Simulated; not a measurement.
Li₂O:
```yaml
crystal:
  lattice:
    - [0.00000, 2.31287, 2.31287]
    - [2.31287, 0.00000, 2.31287]
    - [2.31287, 2.31287, 0.00000]
  atoms:
    - { symbol: O, position: [0.00000, 0.00000, 0.00000] }
    - { symbol: Li, position: [0.75000, 0.75000, 0.75000] }
    - { symbol: Li, position: [0.25000, 0.25000, 0.25000] }
```

Relaxed with PBE.

**Question.** Decompose the optical modes at the zone centre into irreducible representations, and say which are infrared and Raman allowed.

**Answer.** Point group m-3m: Γ_opt = T1u + T2g. Infrared: T1u. Raman: T2g.

**Question.** Assign frequencies (DFPT, PBE (plane waves, PAW); without the LO–TO term).

**Answer.** T1u 422, T2g 520 cm⁻¹.

Space group Fm-3m (anti-fluorite). The cell was relaxed with PBE under the symmetry of its start; phonons on a q-mesh show no instability. The volume moved by -18 % from the start of the relaxation. The volume fell by over 15 % from the filed cell, which may lack light atoms or belong to other conditions.

Potentials: the later of the program's two PAW sets.
